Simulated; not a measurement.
A run. Input:

Input:
```yaml
crystal:
  lattice:
    - [2.918569422, 0.0, 0.0]
    - [0.0, 2.918569422, 0.0]
    - [0.0, 0.0, 2.918569422]
  atoms:
    - { symbol: Cu, position: [0.0, 0.0, 0.0] }
    - { symbol: Zn, position: [0.5, 0.5, 0.5] }
kpoints:
  mp_grid: { grid: [14, 14, 14] }
  band_path:
    path:
      - [[0.0, 0.0, 0.0], [0.0, 0.5, 0.0], [0.5, 0.5, 0.0], [0.0, 0.0, 0.0], [0.5, 0.5, 0.5], [0.0, 0.5, 0.0]]  # Γ-X-M-Γ-R-X
      - [[0.5, 0.5, 0.5], [0.5, 0.5, 0.0]]  # R-M
    npoints: 18
hamiltonian:
  xc: r2scan
  pseudopotentials: { kind: paw }
scf:
  n_extra_bands: 8
  convergence: { dr2_threshold: 0.0000000001 }
  occupations: { method: gaussian, width: 0.1 }
checkpoint: { write: metal.run }
output:
  forces: true
  stress: true
  eigenvalues: true
  cutoff_correction: 700 eV
  dos:
    e_range: [-15.0, 12.0]
    de: 0.05
    nscf_kmesh: { grid: [21, 21, 21] }
    projected: { site_lists: { cell: [Cu, Zn] } }
```

Output (shortened):

```
Pseudopotential: Cu, paw, valence charge 19
Pseudopotential: Zn, paw, valence charge 12
Functional definition: r2SCAN
Crystal: 2 atoms, lattice volume = 24.861 Å³
Basis set: ecut = 500 eV, 619 PW (Γ), exchange–correlation on 96×96×96 points (64 copies of the dense FFT grid, shifted against one another)
Bands: 24, of which v1, the nominal top of the filled ones, is band 16 counted from 1 (15 counted from 0)
Symmetry: 48 space group operations
Space group: Pm-3m (ITA 221), of the structure as read, at distance tolerance 2.9e-5 Å
k-points: 120 of 2744
SCF iter   1: F=—  HF=-9957.159880 eV  |F-HF|=—  |Δ(HF+E_count)|=         —  Δρ=3.33e-2  dr2=1.52e-1  dr2_τ=2.16e-3  ethr=1.77e-3  ⟨swp⟩=5.2  Hψ=12232  notcnv=0  defer=37
preconditioner: auto → none
SCF iter   2: F=—  HF=-9957.182534 eV  |F-HF|=—  |Δ(HF+E_count)|=   2.27e-2  Δρ=3.74e-2  dr2=2.16e-1  dr2_τ=1.38e-3  ethr=4.91e-4  ⟨swp⟩=3.1  Hψ=6323  notcnv=0  defer=321
SCF iter   3: F=—  HF=-9957.130805 eV  |F-HF|=—  |Δ(HF+E_count)|=   5.17e-2  Δρ=3.17e-3  dr2=1.68e-3  dr2_τ=2.37e-5  ethr=4.91e-4  ⟨swp⟩=2.1  Hψ=3967  notcnv=0  defer=321
SCF iter   4: F=—  HF=-9957.130544 eV  |F-HF|=—  |Δ(HF+E_count)|=   2.61e-4  Δρ=2.26e-3  dr2=5.71e-4  dr2_τ=7.89e-6  ethr=5.41e-6  ⟨swp⟩=2.0  Hψ=4576  notcnv=0  defer=321
SCF iter   5: F=—  HF=-9957.130611 eV  |F-HF|=—  |Δ(HF+E_count)|=   6.69e-5  Δρ=3.57e-4  dr2=2.84e-5  dr2_τ=1.69e-7  ethr=1.84e-6  ⟨swp⟩=2.3  Hψ=3544  notcnv=0  defer=321
SCF iter   6: F=—  HF=-9957.130609 eV  |F-HF|=—  |Δ(HF+E_count)|=   1.79e-6  Δρ=8.02e-5  dr2=5.94e-7  dr2_τ=3.63e-8  ethr=9.17e-8  ⟨swp⟩=2.4  Hψ=3728  notcnv=0  defer=321
SCF iter   7: F=—  HF=-9957.130602 eV  |F-HF|=—  |Δ(HF+E_count)|=   6.48e-6  Δρ=1.84e-5  dr2=3.45e-8  dr2_τ=5.14e-10  ethr=1.92e-9  ⟨swp⟩=2.0  Hψ=3787  notcnv=0  defer=321
SCF iter   8: F=—  HF=-9957.130602 eV  |F-HF|=—  |Δ(HF+E_count)|=   3.12e-8  Δρ=2.14e-6  dr2=4.56e-10  dr2_τ=9.10e-13  ethr=1.11e-10  ⟨swp⟩=2.0  Hψ=4017  notcnv=0  defer=321
SCF iter   9: F=-9957.130602 eV  HF=-9957.130602 eV  |F-HF|=3.64e-12  |Δ(HF+E_count)|=  5.46e-11  Δρ=1.25e-7  dr2=4.71e-12  dr2_τ=6.93e-14  ethr=1.00e-12  ⟨swp⟩=9.3  Hψ=12729  notcnv=0
SCF 1 converged in 9 iterations: F = -9957.130602 eV  dr2 = 4.71e-12
NSCF: frozen V_eff on 110 k-points
NSCF: frozen V_eff on 286 k-points
SCF converged after 9 iterations
Free energy (F): -9957.130602 eV
Harris-Foulkes:  -9957.130602 eV  (|F-HF|=3.64e-12)
Internal energy: -9957.129127 eV  (E = F + TS)
E sigma→0 (E₀):  -9957.129865 eV
Entropy (-TS):   -0.001475 eV (-0.738 meV/atom)
Estimated correction to a cutoff of 700 eV: -0.001126 eV
Fermi energy:    14.835084 eV
--- Per-component energies (eV) ---
  E_band       = -336.536830
  E_kinetic    = 431.158879
  E_local      = -5740.744517  (includes V_loc(G=0)·N_el)
  E_nonlocal   = 1009.892021
  E_hartree    = 2513.811260
  E_xc         = -209.015383
  E_vxc        = -180.429177  (∫ρ·V_xc dr)
  E_paw        = -3524.981297  (= ΣΔE_a)
  E_vpaw       = -896.289633  (= ΣTr[D̂ρ^β])
  E_aug_tail   = 0.000125  (compensation charges beyond the density's cutoff)
  E_vtau       = 12.252841  (kinetic-family band-sum trace: ∫τ·v_τ [+ j·A + Jᵃ·Aᵃ] dr)
  E_ewald      = -4436.766488
  E_core_change = -0.483727  (= ΣΔE_core)
  E_smearing   = -0.001475  (= −TS)
  E_closure    =  0.000000  (closes the sum)
  Σ components = -9957.130602   (vs F -9957.130602, Δ=0.00e0)
  [band-id]    e_kinetic+e_local+e_nonlocal+2·e_hartree+e_vxc+e_vpaw+e_augmentation_tail+e_vtau = -336.536941   (vs E_band -336.536830, Δ=-1.11e-4)
--- Forces (eV/Å), atoms counted from 1 ---
  atom   1  Cu     0.00000000     0.00000000     0.00000000
  atom   2  Zn     0.00000000     0.00000000     0.00000000
  max |Σ_I F_I| component: 0.0 eV/Å
--- Stress (GPa, compression-positive) ---
        0.000075       0.000000       0.000000
        0.000000       0.000075       0.000000
        0.000000       0.000000       0.000075
  P = ⅓ Tr σ = 0.0001 GPa (0.001 kbar)
--- Band table (eV; the first three rows and the last of 120) ---
  k-point 0: bands = ["-102.1017", "-57.9201", "-57.9201", "-57.9201", "3.8204", "6.5961", "6.5961", "7.3774", "7.3774", "7.3774", "11.0429", "11.0429", "11.9775", "11.9775", "11.9775", "21.5030", "21.5030", "21.5030", "26.5119", "26.5119", "28.4055", …
  k-point 1: bands = ["-102.1017", "-57.9207", "-57.9201", "-57.9201", "3.9189", "6.6083", "6.6174", "7.3686", "7.3686", "7.3819", "11.0366", "11.0518", "11.9436", "11.9436", "11.9735", "20.5526", "21.6534", "21.6534", "26.5631", "27.1343", "28.9451", …
  k-point 2: bands = ["-102.1016", "-57.9224", "-57.9200", "-57.9200", "4.2113", "6.6429", "6.6795", "7.3437", "7.3437", "7.3943", "11.0185", "11.0714", "11.8516", "11.8516", "11.9621", "18.7197", "22.0939", "22.0939", "26.7182", "27.6725", "30.8850", …
  k-point 119: bands = ["-102.0998", "-57.9299", "-57.9299", "-57.9299", "6.7384", "6.7384", "6.7384", "7.6924", "7.6924", "10.2669", "10.2669", "10.2669", "12.2315", "12.2315", "19.3493", "19.3493", "19.3493", "19.4042", "19.5936", "19.5936", "19.5936", …
```

Cost: very roughly 22 core-seconds on shared cores.

The cell was relaxed with r²SCAN under the symmetry of its start; of distortions, only those at the zone centre were tested. No spin polarisation was allowed.

Potentials: the later of the program's two PAW sets.

The program is a plane-wave DFT code.
